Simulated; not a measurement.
C (A15 (β-W type), space group No. 223) under volume change, DFT-LDA with PAW potentials, scaled uniformly.

| V (Å³/atom) | E − E(relaxed) (meV/atom) | P (GPa) |
|---|---|---|
| 6.216 | 35.2 | 19.79 |
| 6.420 | ___ | ___ |
| 6.625 | ___ | ___ |
| 6.830 | 0.0 | 0.00 |
| 7.035 | 3.3 | -5.10 |
| 7.240 | 12.8 | -9.63 |
| 7.445 | 27.7 | -13.58 |

### Question
Complete the blanks.

### Answer

- 6.625, E − E(relaxed) (meV/atom): 3.6
- 6.625, P (GPa): 5.67
- 6.420, E − E(relaxed) (meV/atom): 14.9
- 6.420, P (GPa): 12.21

### Question
What does a third-order Birch–Murnaghan fit give for V₀, B₀ and B′?

### Answer
V₀ = 6.83 Å³/atom, B₀ = 181 GPa, B′ = 3.2.

Space group Pm-3n (A15 (β-W type)). A made-up cell: these elements were put on the sites of a structure type; neither database checked (COD, Materials Project) lists it. It is not the phase usual at ambient conditions (space group No. 194, 227). The LDA relaxation kept the symmetry of its start. At this level the phase is dynamically unstable (imaginary phonons). A crystal of weakly bound molecules computed without a dispersion correction: the cell and the soft elastic constants depend strongly on that.

Potentials: the earlier of the program's two PAW sets. The files were generated under PBE; for other functionals the program regenerates the frozen cores, and for LDA and PBEsol the local potential too.
